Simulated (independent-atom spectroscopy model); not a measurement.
# Li₂SiPbS₄: calculated X-ray and electron spectroscopy data

Density 3.882 g/cm³ (from a cell in the Crystallography Open Database); formula mass 377 g/mol; mass fractions Li 3.7 %, Si 7.4 %, Pb 54.9 %, S 34.0 %.

**Electron mean free paths.** Computed with TPP-2M (inelastic) and free-atom Dirac partial waves (elastic, transport); the effective attenuation length for overlayers is L = λ(1 − 0.738 ω) with albedo ω = λ/(λ + λ_tr). The TPP-2M gap parameter is set to 0, which shortens the paths if the solid is an insulator. Both formulas are extrapolated above 2 keV.

TPP-2M valence count per formula unit: 34; free-electron plasmon energy 17.0 eV.

```
energy (eV)  inelastic λ (nm)  elastic (nm)  transport (nm)  albedo  attenuation length (nm)
        100             0.520         0.387           0.992   0.344                    0.388
        296             0.923         0.703            3.04   0.233                    0.764
        300             0.931         0.709            3.08   0.232                    0.772
        700              1.69          1.21            7.23   0.189                     1.45
       2000              3.82          2.36            24.8   0.133                     3.44
       2760              4.96          2.94            38.1   0.115                     4.54
       5000              8.10          4.45            87.0   0.085                     7.59
      10000              14.6          7.40             242   0.057                     14.0
```

**Core-loss edges.** Simulated for a thin specimen: atoms × partial cross section (first Born approximation, Dirac-Hartree-Slater continuum), single scattering, no white lines or giant resonances. Listed are K, p, d and f edges from 35 to 3200 eV; where a pair is split by more than 0.35 of the window only the lower edge is given, and overlap of windows is ignored.

Conditions: 100 keV beam, collection semi-angle 20 mrad, window 50 eV.

```
edge (eV)  assignment  relative intensity  cross section (b)
       55        Li K                98.2              85700
       83       Pb O3                19.5              34100
       99     Si L2,3                48.9              85400
      137     Pb N6,7                 4.0               7010
      162      S L2,3               100.0              43600
      412       Pb N5                0.46                801
      644       Pb N3                0.22                384
     1839        Si K               0.026               45.3
     2472         S K               0.041               17.7
     2484       Pb M5               0.028               49.0
```

**X-ray optical constants.** With n = 1 − δ + iβ, δ and β are computed by summing Henke factors over the formula unit; they are rough near edges. The attenuation length counts photoabsorption alone, and no critical angle is given where β exceeds 0.3 δ.

```
hν (eV)          δ          β  attenuation length (μm)  critical angle (°)
   52.5  3.897e-02  3.545e-02                   0.0530                   –
   60.9  3.483e-02  3.794e-02                   0.0427                   –
  91.84  2.449e-02  1.464e-02                   0.0734                   –
    277  3.907e-03  3.471e-03                    0.103                   –
  392.4  2.601e-03  1.713e-03                    0.147                   –
    663  1.155e-03  4.637e-04                    0.321                   –
    725  9.890e-04  3.721e-04                    0.366                   –
 1486.7  2.604e-04  4.491e-05                     1.48                1.31
 4510.8  3.393e-05  6.020e-06                     3.63               0.472
 6930.3  1.461e-05  1.297e-06                     11.0               0.310
 9251.7  8.137e-06  4.559e-07                     23.4               0.231
```

The total electron density is 1.03 per Å³.

**Photoelectron survey.** Simulated without chemical shifts from Dirac-Slater cross sections, dipole angular factors and TPP-2M paths; analyser transmission is flat. The TPP-2M gap parameter is set to 0, which shortens the paths if the solid is an insulator. Listed are full shells bound by more than 14 eV, with kinetic energy above 150 eV and area above 1 % of the strongest (a doublet is listed only if both partners pass the cuts on binding and kinetic energy, and then whole if its stronger partner passes 1 %); Auger lines and the 2s levels of N, O and F are left out, and shallow levels are bands in real solids.

Conditions: photon energy 1253.6 eV, 54.7° between source and analyser.

```tsv
binding energy (eV)	assignment	relative intensity
18.1	Pb 5d5/2	11.0
20.7	Pb 5d3/2	7.7
83.3	Pb 5p3/2	8.7
99.2	Si 2p3/2	4.6
99.8	Si 2p1/2	2.3
106.4	Pb 5p1/2	3.2
136.9	Pb 4f7/2	100.0
141.7	Pb 4f5/2	78.0
147.0	Pb 5s	3.4
149.7	Si 2s	6.7
162.5	S 2p3/2	35.3
163.6	S 2p1/2	18.0
230.9	S 2s	37.6
412.2	Pb 4d5/2	66.2
434.3	Pb 4d3/2	43.4
643.5	Pb 4p3/2	24.8
761.9	Pb 4p1/2	6.4
891.8	Pb 4s	5.2
```
